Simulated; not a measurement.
ZnS (wurtzite, space group No. 186) at seven volumes, LDA (plane waves, PAW), shape and atoms relaxed at each. One row is withheld.

| V (Å³/atom) | P (GPa) | gap on the k-mesh (eV) |
|---|---|---|
| 16.914 | 9.97 | 2.62 |
| 17.472 | ? | ? |
| 18.029 | 2.80 | 2.33 |
| 18.587 | -0.01 | 2.19 |
| 19.145 | -2.39 | 2.06 |
| 19.702 | -4.41 | 1.93 |
| 20.260 | -6.13 | 1.81 |

Task: Fit the shown pressures and predict the withheld one.

Result: P = (3/2)B₀(x^(7/2) − x^(5/2))[1 + (3/4)(B′ − 4)(x − 1)] with x = (V₀/V)^(2/3). Least squares on the six rows gives V₀ = 18.586 Å³/atom, B₀ = 85.9 GPa, B′ = 4.40. At V = 17.472, x = 1.0421 and P = 6.08 GPa. The run itself gave 6.09 GPa.

Task: Do the same for the gap.

Result: A parabola in y = ln(V/V₀) gives E_g = 2.19 + (-4.5)y + (1)y² eV; at y = -0.0618 that is 2.47 eV. The run gave 2.47 eV.

Space group P6_3mc (wurtzite). The LDA relaxation kept the symmetry of its start; phonons on a q-mesh show no instability.

Potentials: the later of the program's two PAW sets.
